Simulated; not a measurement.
LaBi (rock salt, Fm-3m) at seven volumes, the unnamed program at the PBE level (PAW), scaled uniformly. One row is withheld.

| V (Å³/atom) | P (GPa) |
|---|---|
| 33.611 | 5.46 |
| 34.719 | ? |
| 35.827 | 1.54 |
| 36.935 | 0.00 |
| 38.043 | -1.31 |
| 39.151 | -2.43 |
| 40.259 | -3.38 |

Fit the shown pressures and predict the withheld one.

P = (3/2)B₀(x^(7/2) − x^(5/2))[1 + (3/4)(B′ − 4)(x − 1)] with x = (V₀/V)^(2/3). Least squares on the six rows gives V₀ = 36.936 Å³/atom, B₀ = 47.2 GPa, B′ = 4.30. At V = 34.719, x = 1.0421 and P = 3.34 GPa. The run itself gave 3.34 GPa.

The workflow started from an entry of the Crystallography Open Database (COD). Its standing as an ambient phase is unchecked. The cell was relaxed with PBE under the symmetry of its start; its stability against distortions is not shown here. Spin–orbit coupling is left out wherever it is not named.

Potentials: the later of the program's two PAW sets.
